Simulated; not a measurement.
Input:

Input:
```yaml
crystal:
  lattice:
    - [1.6437394644, 0.9490134223, 5.376080506]
    - [-1.6437394644, 0.9490134223, 5.376080506]
    - [0.0, -1.8980268445, 5.376080506]
  atoms:
    - { symbol: Zr, position: [0.7490458027, 0.7490458027, 0.7490458027] }
    - { symbol: Zr, position: [0.2509541973, 0.2509541973, 0.2509541973] }
    - { symbol: C, position: [0.0, 0.0, 0.0] }
    - { symbol: N, position: [0.5, 0.5, 0.5] }
kpoints:
  mp_grid: { grid: [15, 15, 15] }
hamiltonian:
  xc: r2scan
  pseudopotentials: { paw: { folder: ./paw }, kind: paw }
scf:
  occupations: { method: gaussian, width: 0.05 }
relax:
  f_tol: 0.01
  max_steps: 60
  cell: { stress_tol: 0.015 }
output: { eigenvalues: true }
```

Output (shortened):

```
basis.fft_grid_basis auto: the FFT boxes are laid along the combinations [[1, 0, -1], [0, 1, -1], [0, 0, 1]] of the cell's own vectors, 3.287, 3.287 and 5.701 …
Pseudopotential: Zr, paw, valence charge 12
Pseudopotential: C, paw, valence charge 4
Pseudopotential: N, paw, valence charge 5
Functional definition: r2SCAN
Crystal: 4 atoms, lattice volume = 50.318 Å³
Basis set: ecut = 500 eV, 1237 PW (Γ), FFT grids on a1−a3, a2−a3, a3, exchange–correlation on 96×96×180 points (64 copies of the dense FFT grid, shifted against one another)
Bands: 21, of which v1, the nominal top of the filled ones, is band 17 counted from 1 (16 counted from 0)
Symmetry: 12 space group operations
Space group: R-3m (ITA 166), of the structure as read, at distance tolerance 3.7e-5 Å
k-points: 344 of 3375
SCF iter   1: F=—  HF=-9034.212354 eV  |F-HF|=—  |Δ(HF+E_count)|=         —  Δρ=9.02e-2  dr2=9.00e0  dr2_τ=6.32e-1  ethr=3.10e-3  ⟨swp⟩=6.0  Hψ=30720  notcnv=0
preconditioner: auto → Kerker (q_TF=auto, 2.543 Å⁻¹)
SCF iter   2: F=—  HF=-9032.889135 eV  |F-HF|=—  |Δ(HF+E_count)|=    1.32e0  Δρ=3.87e-2  dr2=1.93e0  dr2_τ=1.05e-1  ethr=3.10e-3  ⟨swp⟩=2.5  Hψ=14246  notcnv=0  defer=140
SCF iter   3: F=—  HF=-9032.714015 eV  |F-HF|=—  |Δ(HF+E_count)|=   1.75e-1  Δρ=1.60e-2  dr2=2.50e-1  dr2_τ=5.49e-3  ethr=3.10e-3  ⟨swp⟩=2.3  Hψ=11182  notcnv=0  defer=140
SCF iter   4: F=—  HF=-9032.706779 eV  |F-HF|=—  |Δ(HF+E_count)|=   7.24e-3  Δρ=3.34e-3  dr2=2.17e-2  dr2_τ=4.32e-4  ethr=7.58e-4  ⟨swp⟩=2.9  Hψ=13962  notcnv=0  defer=125
SCF iter   5: F=—  HF=-9032.705022 eV  |F-HF|=—  |Δ(HF+E_count)|=   1.76e-3  Δρ=1.65e-3  dr2=1.31e-3  dr2_τ=9.58e-5  ethr=6.57e-5  ⟨swp⟩=2.1  Hψ=12206  notcnv=0  defer=124
SCF iter   6: F=—  HF=-9032.705356 eV  |F-HF|=—  |Δ(HF+E_count)|=   3.34e-4  Δρ=8.26e-4  dr2=3.20e-4  dr2_τ=6.00e-5  ethr=3.98e-6  ⟨swp⟩=2.0  Hψ=10167  notcnv=0  defer=124
SCF iter   7: F=—  HF=-9032.705330 eV  |F-HF|=—  |Δ(HF+E_count)|=   2.63e-5  Δρ=1.59e-4  dr2=1.51e-5  dr2_τ=1.27e-6  ethr=9.69e-7  ⟨swp⟩=2.0  Hψ=9805  notcnv=0  defer=124
SCF iter   8: F=—  HF=-9032.705340 eV  |F-HF|=—  |Δ(HF+E_count)|=   9.65e-6  Δρ=5.62e-5  dr2=1.77e-6  dr2_τ=5.67e-8  ethr=4.58e-8  ⟨swp⟩=2.7  Hψ=12654  notcnv=0  defer=124
SCF iter   9: F=-9032.705341 eV  HF=-9032.705341 eV  |F-HF|=7.13e-8  |Δ(HF+E_count)|=   1.75e-6  Δρ=1.17e-5  dr2=7.03e-8  dr2_τ=4.91e-9  ethr=3.03e-10  ⟨swp⟩=6.2  Hψ=36127  notcnv=0
SCF 1 converged in 9 iterations: F = -9032.705341 eV  dr2 = 7.03e-8
relax step   1: F+E_penalty+E_count = -9032.70534144 eV  Δ(F+E_penalty+E_count) = +0.000e0 eV  max|allowed force component| = 1.018e-2 eV/Å  Δτ_max = 0.0000 Å  P = -0.007 GPa  Ω = 50.318 Å³  (9 SCF iters, dr2 threshold 1.00e-7 eV, accepted)
Crystal: 4 atoms, lattice volume = 50.314 Å³
iter 1 solved again at ethr=5.45e-8 eV; its pass at ethr=3.10e-3 eV (dr2=1.80e-5 eV) is discarded
SCF iter   1: F=—  HF=-9032.705268 eV  |F-HF|=—  |Δ(HF+E_count)|=         —  Δρ=1.42e-4  dr2=1.66e-5  dr2_τ=8.87e-5  ethr=5.45e-8  ⟨swp⟩=2.2  Hψ=44126  notcnv=0
preconditioner: auto → Kerker (q_TF=auto, 2.543 Å⁻¹)
SCF iter   2: F=—  HF=-9032.705321 eV  |F-HF|=—  |Δ(HF+E_count)|=   5.30e-5  Δρ=7.41e-5  dr2=5.17e-6  dr2_τ=1.26e-7  ethr=5.04e-8  ⟨swp⟩=2.0  Hψ=12635  notcnv=0
SCF iter   3: F=—  HF=-9032.705320 eV  |F-HF|=—  |Δ(HF+E_count)|=   1.20e-6  Δρ=2.94e-5  dr2=5.20e-7  dr2_τ=3.01e-8  ethr=1.57e-8  ⟨swp⟩=2.0  Hψ=9763  notcnv=0
SCF iter   4: F=—  HF=-9032.705320 eV  |F-HF|=—  |Δ(HF+E_count)|=   1.88e-8  Δρ=1.21e-5  dr2=2.52e-7  dr2_τ=1.38e-8  ethr=1.58e-9  ⟨swp⟩=2.0  Hψ=10148  notcnv=0
SCF iter   5: F=—  HF=-9032.705320 eV  |F-HF|=—  |Δ(HF+E_count)|=   2.33e-8  Δρ=7.14e-6  dr2=2.98e-8  dr2_τ=3.54e-9  ethr=7.65e-10  ⟨swp⟩=2.0  Hψ=10108  notcnv=0
SCF iter   6: F=-9032.705320 eV  HF=-9032.705320 eV  |F-HF|=5.73e-10  |Δ(HF+E_count)|=  7.84e-10  Δρ=2.62e-6  dr2=3.46e-9  dr2_τ=5.73e-10  ethr=4.19e-11  ⟨swp⟩=4.8  Hψ=23616  notcnv=0
SCF 2 converged in 6 iterations: F = -9032.705320 eV  dr2 = 3.46e-9
relax step   2: F+E_penalty+E_count = -9032.70532016 eV  Δ(F+E_penalty+E_count) = +2.128e-5 eV  max|allowed force component| = 8.873e-3 eV/Å  Δτ_max = 0.0008 Å  P = -0.004 GPa  Ω = 50.314 Å³  energy of the carried Pulay correction = +2.228e-6 eV  (6 SCF …
Crystal: 4 atoms, lattice volume = 50.315 Å³
iter 1 solved again at ethr=1.02e-8 eV; its pass at ethr=3.10e-3 eV (dr2=3.36e-6 eV) is discarded
SCF iter   1: F=—  HF=-9032.705335 eV  |F-HF|=—  |Δ(HF+E_count)|=         —  Δρ=7.67e-5  dr2=3.56e-6  dr2_τ=2.34e-5  ethr=1.02e-8  ⟨swp⟩=3.3  Hψ=47349  notcnv=0
preconditioner: auto → Kerker (q_TF=auto, 2.543 Å⁻¹)
SCF iter   2: F=—  HF=-9032.705351 eV  |F-HF|=—  |Δ(HF+E_count)|=   1.61e-5  Δρ=4.11e-5  dr2=1.18e-6  dr2_τ=3.94e-8  ethr=1.02e-8  ⟨swp⟩=2.0  Hψ=12897  notcnv=0
SCF iter   3: F=—  HF=-9032.705351 eV  |F-HF|=—  |Δ(HF+E_count)|=   7.80e-8  Δρ=1.58e-5  dr2=1.38e-7  dr2_τ=1.35e-8  ethr=3.58e-9  ⟨swp⟩=2.0  Hψ=9796  notcnv=0
SCF iter   4: F=—  HF=-9032.705351 eV  |F-HF|=—  |Δ(HF+E_count)|=   2.35e-9  Δρ=5.98e-6  dr2=5.09e-8  dr2_τ=2.18e-9  ethr=4.18e-10  ⟨swp⟩=2.0  Hψ=10139  notcnv=0
SCF iter   5: F=—  HF=-9032.705351 eV  |F-HF|=—  |Δ(HF+E_count)|=   2.35e-9  Δρ=3.33e-6  dr2=1.02e-8  dr2_τ=7.38e-10  ethr=1.54e-10  ⟨swp⟩=2.0  Hψ=10019  notcnv=0
SCF iter   6: F=—  HF=-9032.705351 eV  |F-HF|=—  |Δ(HF+E_count)|=  6.62e-10  Δρ=1.27e-6  dr2=1.15e-9  dr2_τ=1.56e-10  ethr=3.11e-11  ⟨swp⟩=2.0  Hψ=10156  notcnv=0
SCF iter   7: F=—  HF=-9032.705351 eV  |F-HF|=—  |Δ(HF+E_count)|=  1.09e-10  Δρ=2.85e-7  dr2=2.52e-11  dr2_τ=1.81e-12  ethr=3.47e-12  ⟨swp⟩=2.0  Hψ=10285  notcnv=0
SCF iter   8: F=-9032.705351 eV  HF=-9032.705351 eV  |F-HF|=1.82e-12  |Δ(HF+E_count)|=  5.82e-11  Δρ=4.54e-8  dr2=1.13e-12  dr2_τ=6.21e-14  ethr=1.00e-12  ⟨swp⟩=5.8  Hψ=31942  notcnv=0
SCF 3 converged in 8 iterations: F = -9032.705351 eV  dr2 = 1.13e-12
relax step   3: F+E_penalty+E_count = -9032.70535068 eV  Δ(F+E_penalty+E_count) = -9.242e-6 eV  max|allowed force component| = 2.503e-3 eV/Å  Δτ_max = 0.0005 Å  P = +0.000 GPa  Ω = 50.315 Å³  energy of the carried Pulay correction = +1.939e-6 eV  (8 SCF iters, accepted)
Crystal: 4 atoms, lattice volume = 50.315 Å³
iter 1 solved again at ethr=2.71e-8 eV; its pass at ethr=3.10e-3 eV (dr2=8.95e-6 eV) is discarded
SCF iter   1: F=—  HF=-9032.705349 eV  |F-HF|=—  |Δ(HF+E_count)|=         —  Δρ=8.35e-7  dr2=8.48e-11  dr2_τ=1.67e-10  ethr=2.71e-8  ⟨swp⟩=3.6  Hψ=52621  notcnv=0
preconditioner: auto → Kerker (q_TF=auto, 2.543 Å⁻¹)
SCF iter   2: F=—  HF=-9032.705348 eV  |F-HF|=—  |Δ(HF+E_count)|=   2.46e-7  Δρ=5.58e-7  dr2=3.98e-11  dr2_τ=5.31e-11  ethr=1.00e-12  ⟨swp⟩=3.3  Hψ=18226  notcnv=0
SCF iter   3: F=—  HF=-9032.705348 eV  |F-HF|=—  |Δ(HF+E_count)|=  9.09e-12  Δρ=3.98e-7  dr2=1.44e-11  dr2_τ=7.49e-12  ethr=1.00e-12  ⟨swp⟩=1.0  Hψ=7224  notcnv=0
SCF iter   4: F=-9032.705348 eV  HF=-9032.705348 eV  |F-HF|=0.00e0  |Δ(HF+E_count)|=  7.28e-12  Δρ=5.74e-8  dr2=6.47e-13  dr2_τ=4.04e-13  ethr=1.00e-12  ⟨swp⟩=4.6  Hψ=33490  notcnv=0
SCF 4 converged in 4 iterations: F = -9032.705348 eV  dr2 = 6.47e-13
relax step   4: F+E_penalty+E_count = -9032.70534832 eV  Δ(F+E_penalty+E_count) = +2.362e-6 eV  max|allowed force component| = 2.503e-3 eV/Å  Δτ_max = 0.0000 Å  P = +0.000 GPa  Ω = 50.315 Å³  stress off target by 9.62e-3 GPa  SCF on the basis re-selected at …
basis re-selected at this cell: Δ(F+E_penalty+E_count) = +2.362e-6 eV, ΔP = +0.000 GPa vs the last step
the relaxation is at rest under the 12 symmetry operations that the run kept from its start: a minimum is not shown …
SCF converged after 4 iterations
Stability not checked: this state was not tested for a lower state beside it, because too few of the mixer's solves of this state at the end of the SCF gave a …
Free energy (F): -9032.705348 eV
Harris-Foulkes:  -9032.705348 eV  (|F-HF|=0.00e0)
Internal energy: -9032.704422 eV  (E = F + TS)
E sigma→0 (E₀):  -9032.704885 eV
Entropy (-TS):   -0.000926 eV (-0.232 meV/atom)
Fermi energy:    16.451336 eV
--- Per-component energies (eV) ---
  E_band       = -104.105466
  E_kinetic    = 849.910033
  E_local      = -1162.519039  (includes V_loc(G=0)·N_el)
  E_nonlocal   = 203.777154
  E_hartree    = 373.649891
  E_xc         = -406.337269
  E_vxc        = -555.083593  (∫ρ·V_xc dr)
  E_paw        = -6192.703782  (= ΣΔE_a)
  E_vpaw       = -219.134856  (= ΣTr[D̂ρ^β])
  E_aug_tail   = 0.000001  (compensation charges beyond the density's cutoff)
  E_vtau       = 31.645055  (kinetic-family band-sum trace: ∫τ·v_τ [+ j·A + Jᵃ·Aᵃ] dr)
  E_ewald      = -2698.097588
  E_core_change = -0.383822  (= ΣΔE_core)
  E_smearing   = -0.000926  (= −TS)
  E_closure    = 0.000000  (closes the sum)
  Σ components = -9032.705348   (vs F -9032.705348, Δ=0.00e0)
  [band-id]    e_kinetic+e_local+e_nonlocal+2·e_hartree+e_vxc+e_vpaw+e_augmentation_tail+e_vtau = -104.105465   (vs E_band -104.105466, Δ=1.45e-6)
--- Forces (eV/Å), atoms counted from 1 ---
  atom   1  Zr     0.00000000     0.00000000    -0.00250271
  atom   2  Zr     0.00000000     0.00000000     0.00250271
  atom   3  C      0.00000000     0.00000000     0.00000000
  atom   4  N      0.00000000     0.00000000     0.00000000
  max |Σ_I F_I| component: 0.0 eV/Å
--- Stress (GPa, compression-positive) ---
        0.005062       0.000000       0.000000
        0.000000       0.005062       0.000000
        0.000000       0.000000      -0.009617
  P = ⅓ Tr σ = 0.0002 GPa (0.002 kbar)
--- Band table (eV; the first three rows and the last of 344) ---
  k-point 0: bands = ["-34.4997", "-34.3785", "-12.4428", "-11.5174", "-11.5174", "-11.4393", "-11.4356", "-11.4356", "0.3669", "5.3918", "9.4948", "11.5248", "11.5248", "15.1280", "15.3553", "15.3553", "16.6776", "16.6895", "16.6895", "18.5068", "18.5068"]
  k-point 1: bands = ["-34.4949", "-34.3764", "-12.4249", "-11.5483", "-11.5237", "-11.4736", "-11.4439", "-11.4434", "0.4106", "5.3569", "9.6092", "11.5645", "11.5943", "14.6972", "14.9554", "15.1136", "16.6318", "16.9816", "16.9852", "18.6490", "19.0283"]
  k-point 2: bands = ["-34.4813", "-34.3705", "-12.3728", "-11.6349", "-11.5789", "-11.5412", "-11.4655", "-11.4580", "0.5237", "5.2912", "9.9122", "11.6717", "11.7425", "13.6958", "14.4265", "14.6835", "16.5040", "17.5668", "17.5836", "19.0545", "19.3147"]
  k-point 343: bands = ["-34.4411", "-34.4310", "-11.9829", "-11.9481", "-11.5242", "-11.5044", "-11.4786", "-11.4633", "0.6553", "4.8836", "11.5131", "11.7075", "12.1209", "12.5360", "13.5931", "13.6619", "17.2361", "17.8442", "17.9160", "18.5888", "18.6283"]…
--- Relaxed structure (3 steps of the walk, 2 accepted, 1 SCFs on fresh bases) ---
  F+E_penalty+E_count = -9032.70534832 eV   max|allowed force component| = 2.503e-3 eV/Å   (the final SCF, on the basis selected at the relaxed cell)
  cell:  # Å, volume = 50.3148 Å³
    - [1.6438749702090454, 0.9490916565809436, 5.374870079770334]
    - [-1.6438749702090454, 0.9490916565809436, 5.374870079770334]
    - [0.0, -1.8981833131118981, 5.374870079779161]
  atoms:
    - { symbol: Zr, position: [0.749074239272509, 0.749074239272509, 0.7490742392725092] }
    - { symbol: Zr, position: [0.2509257607274909, 0.2509257607274909, 0.25092576072749095] }
    - { symbol: C, position: [0.0, 0.0, 0.0] }
    - { symbol: N, position: [0.5000000000000001, 0.5000000000000001, 0.5000000000000001] }
```

Cost: about 5 core-minutes (a rough figure) on shared cores.

The workflow started from a Materials Project entry (that database holds measured and hypothetical structures alike); the Crystallography Open Database copy checked does not list it. Whether it is the stable phase at ambient conditions was not checked. Symmetry was held in the r²SCAN relaxation; whether a distortion lowers the energy is not shown. The run is not spin-polarised. Scalar-relativistic: spin–orbit coupling is off unless named, which matters more the heavier the elements.

Potentials: the earlier of the program's two PAW sets. The files were generated under PBE; for other functionals the program regenerates the frozen cores, and for LDA and PBEsol the local potential too.

The program is a plane-wave DFT code.
